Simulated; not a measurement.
Input file for the program:

Input:
```yaml
crystal:
  lattice:
    - [4.7589451269, 0.0, 0.0]
    - [0.0, 4.7589451269, 0.0]
    - [0.0, 0.0, 4.7589451269]
  atoms:
    - { symbol: Sn, position: [0.0, 0.0, 0.0] }
    - { symbol: O, position: [0.5, 0.5, 0.5] }
    - { symbol: Yb, position: [0.0, 0.5, 0.5] }
    - { symbol: Yb, position: [0.5, 0.0, 0.5] }
    - { symbol: Yb, position: [0.5, 0.5, 0.0] }
kpoints:
  mp_grid: { grid: [9, 9, 9] }
hamiltonian:
  xc: r2scan
  pseudopotentials: { kind: paw }
scf:
  occupations: { method: gaussian, width: 0.05 }
checkpoint: { read: metal.run }
output: { bader: true, populations: true }
```

Output (shortened):

```
Yb: projections on atomic orbitals take those of the free atom [Kr 4d10] 4f14 5s2 5p6 5d0 6s2, of charge +0.00 (hamiltonian.pseudopotentials.projection_atoms) …
Pseudopotential: Sn, paw, valence charge 14
Pseudopotential: O, paw, valence charge 6
Pseudopotential: Yb, paw, valence charge 24
Functional definition: r2SCAN
Crystal: 5 atoms, lattice volume = 107.778 Å³
Basis set: ecut = 500 eV, 2777 PW (Γ), exchange–correlation on 144×144×144 points (64 copies of the dense FFT grid, shifted against one another)
Bands: 56, of which v1, the nominal top of the filled ones, is band 46 counted from 1 (45 counted from 0)
Symmetry: 48 space group operations
Space group: Pm-3m (ITA 221), of the structure as read, at distance tolerance 4.8e-5 Å
k-points: 35 of 729
Stability of the state it starts from, as read at its close in the unpolarized treatment …
iter 1 solved again at ethr=2.98e-8 eV; its pass at ethr=3.10e-3 eV (dr2=2.74e-5 eV) is discarded
SCF iter   1: F=—  HF=-48031.015369 eV  |F-HF|=—  |Δ(HF+E_count)|=         —  Δρ=7.31e-7  dr2=5.57e-10  dr2_τ=4.40e-11  ethr=2.98e-8  ⟨swp⟩=4.7  Hψ=15979  notcnv=0
preconditioner: auto → Kerker (q_TF=auto, 2.657 Å⁻¹)
SCF iter   2: F=-48031.015370 eV  HF=-48031.015370 eV  |F-HF|=2.64e-8  |Δ(HF+E_count)|=   1.44e-6  Δρ=3.85e-6  dr2=1.24e-8  dr2_τ=7.41e-11  ethr=1.00e-12  ⟨swp⟩=9.3  Hψ=11112  notcnv=0
SCF 1 converged in 2 iterations: F = -48031.015370 eV  dr2 = 1.24e-8
SCF converged after 2 iterations
Free energy (F): -48031.015370 eV
Harris-Foulkes:  -48031.015370 eV  (|F-HF|=2.64e-8)
Internal energy: -48031.013502 eV  (E = F + TS)
E sigma→0 (E₀):  -48031.014436 eV
Entropy (-TS):   -0.001868 eV (-0.374 meV/atom)
Fermi energy:    14.579843 eV
--- Per-component energies (eV) ---
  E_band       = 242.566132
  E_kinetic    = 1442.685324
  E_local      = -18470.386859  (includes V_loc(G=0)·N_el)
  E_nonlocal   = 1647.520527
  E_hartree    = 8259.033553
  E_xc         = -935.729316
  E_vxc        = -905.128937  (∫ρ·V_xc dr)
  E_paw        = -26412.288756  (= ΣΔE_a)
  E_vpaw       = -46.014512  (= ΣTr[D̂ρ^β])
  E_aug_tail   = 0.000999  (compensation charges beyond the density's cutoff)
  E_vtau       = 55.842096  (kinetic-family band-sum trace: ∫τ·v_τ [+ j·A + Jᵃ·Aᵃ] dr)
  E_ewald      = -13565.099971
  E_core_change = 3.250998  (= ΣΔE_core)
  E_smearing   = -0.001868  (= −TS)
  E_closure    = 0.000000  (closes the sum)
  Σ components = -48031.015370   (vs F -48031.015370, Δ=0.00e0)
  [band-id]    e_kinetic+e_local+e_nonlocal+2·e_hartree+e_vxc+e_vpaw+e_augmentation_tail+e_vtau = 242.585743   (vs E_band 242.566132, Δ=1.96e-2)
--- Band table (eV; the first three rows and the last of 35) ---
  k-point 0: bands = ["-38.5302", "-38.4646", "-38.4646", "-10.6608", "-10.6608", "-10.6608", "-10.2677", "-10.2677", "-10.2677", "-10.0758", "-10.0758", "-10.0758", "-6.8998", "-6.8998", "-6.8998", "-6.8891", "-6.8891", "-6.5729", "5.8575", "9.4519", …
  k-point 1: bands = ["-38.5285", "-38.4663", "-38.4646", "-10.6610", "-10.6510", "-10.6510", "-10.2714", "-10.2714", "-10.2698", "-10.1163", "-10.0831", "-10.0831", "-6.8998", "-6.8985", "-6.8985", "-6.8883", "-6.8880", "-6.5011", "5.9357", "9.2950", …
  k-point 2: bands = ["-38.5235", "-38.4712", "-38.4646", "-10.6601", "-10.6242", "-10.6242", "-10.2831", "-10.2831", "-10.2752", "-10.2147", "-10.1015", "-10.1015", "-6.8997", "-6.8953", "-6.8953", "-6.8863", "-6.8854", "-6.3231", "6.1512", "8.9230", …
  k-point 34: bands = ["-38.4872", "-38.4853", "-38.4853", "-11.4806", "-10.5743", "-10.5714", "-10.5714", "-10.0937", "-10.0937", "-10.0884", "-10.0627", "-10.0627", "-6.9008", "-6.9008", "-6.9008", "-6.8794", "-6.8794", "-5.1582", "7.0659", "7.8328", …
--- Löwdin populations: 5 sites ---
  site symbol       q [e]
     0     Sn     13.9221
     1      O      6.5301
     2     Yb     23.8175
     3     Yb     23.8175
     4     Yb     23.8175
  spilling = 0.001035 (of n_electrons = 92.000000)
--- Bader charges: 5 sites ---
  site symbol  charge [e]  shift [e]
     0     Sn     -2.2419     0.0000
     1      O     -1.5112     0.0003
     2     Yb      1.2510     0.0001
     3     Yb      1.2510     0.0001
     4     Yb      1.2510     0.0001
  shift: an alarm, by how much a part of what the PAW files miss would move the charge. Where it is large, compare
  with a run on PAW files of another source; a small one proves nothing
  estimated error of the sums over rays = 7.9e-4 e
```

Cost: about 110 core-seconds (a rough figure) on shared cores.

The workflow started from an entry of the Crystallography Open Database (COD). Its standing as an ambient phase is unchecked. The cell was relaxed with r²SCAN under the symmetry of its start; whether a distortion lowers the energy is not shown. The run is not spin-polarised. The 4f shell is in the valence. No Hubbard U is applied. Without spin polarisation and U, an open-shell compound can come out a false metal. Scalar-relativistic: spin–orbit coupling is off unless named, which matters more the heavier the elements.

Potentials: the later of the program's two PAW sets.

The program is a plane-wave DFT code.
